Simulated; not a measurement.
**Formation energy of fluorite-structured RaF₂**

Computed with an electronic-structure code (plane waves, PAW, 600 eV cutoff): PBEsol, scalar-relativistic, no spin polarisation, 8×8×8 k-mesh, Gaussian smearing of 0.05 eV; PAW files: the program's generated set soft_2.

The start was a prototype's sites filled with these elements; the Crystallography Open Database holds the compound in this structure.

It takes space group Fm-3m (No. 225, cubic). Conventional cell: a = 6.330 Å, b = 6.330 Å, c = 6.330 Å, α = 90.00°, β = 90.00°, γ = 90.00°. Around Ra (site symmetry m-3m) lie 8 F at 2.74 Å. Around F (site symmetry -43m) lie 4 Ra at 2.74 Å. (Neighbours are counted to 15 % beyond the shortest distance.)

The elements were computed in their standard states (gases as isolated molecules) with the same datasets, cutoff and functional (metals past bismuth relaxed, though not below 94.5 % of their measured volumes, the rest of the way estimated from pressure and bulk modulus). Absolute energies hang on the potentials; compare differences alone.

Energy of the relaxed cell (3 atoms, smearing extrapolated to zero): -16792.046 eV. Elements, in eV/atom: Ra -15185.392, F -797.653.

Problem. What is the formation energy?

Solution. [-16792.046 − (1 × -15185.392 + 2 × -797.653)] / 3 = -3.78 eV/atom, or -365 kJ per mole of atoms.

The value is for 0 K, without zero-point energy and without any correction for the binding of gas molecules. Uncorrected semilocal values for oxides, chalcogenides and halides often miss by tenths of an eV an atom. A negative value shows stability against the elements alone, not against other compounds or structures.

Formal charges Ra²⁺, F⁻ balance and leave closed shells on every ion, so a band insulator is expected, and the gap is 6.00 eV.

Semilocal functionals underestimate band gaps, commonly by a third or more. These numbers lack spin–orbit coupling.

Time and hardware: the PBEsol single point behind this (3 atoms in its input) took 3.5 s on 4 threads (processor not recorded). The program was a development build.
